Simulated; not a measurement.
A starting guess for BeS:

```yaml
crystal:
  lattice:
    - [3.38109, 0.00000, 0.00000]
    - [-1.69054, 2.92811, 0.00000]
    - [0.00000, 0.00000, 4.71241]
  atoms:
    - { symbol: Be, position: [0.00000, 0.00000, 0.00000] }
    - { symbol: Be, position: [0.00000, 0.00000, 0.50000] }
    - { symbol: S, position: [0.33333, 0.66667, 0.25000] }
    - { symbol: S, position: [0.66667, 0.33333, 0.75000] }
```

### Question
What pressure does r²SCAN (plane waves, PAW) find here?

### Answer
7.9 GPa.

### Question
Cell and atoms are relaxed under the start's symmetry. What changes?

### Answer
The volume grows by 6.2 % and the energy changes by -106 meV/atom; space group P6_3/mmc. Structure at the end of this first relaxation, on a coarse k-mesh:
```yaml
crystal:
  lattice:
    - [3.30028, 0.00000, 0.00000]
    - [-1.65014, 2.85813, 0.00000]
    - [0.00000, 0.00000, 5.25488]
  atoms:
    - { symbol: Be, position: [0.00000, 0.00000, 0.00000] }
    - { symbol: Be, position: [0.00000, 0.00000, 0.50000] }
    - { symbol: S, position: [0.33333, 0.66667, 0.25000] }
    - { symbol: S, position: [0.66667, 0.33333, 0.75000] }
```

This is a known high-pressure phase of the composition, computed here at zero pressure and temperature. The cell was relaxed with r²SCAN under the symmetry of its start; whether a distortion lowers the energy is not shown.

Potentials: the later of the program's two PAW sets.
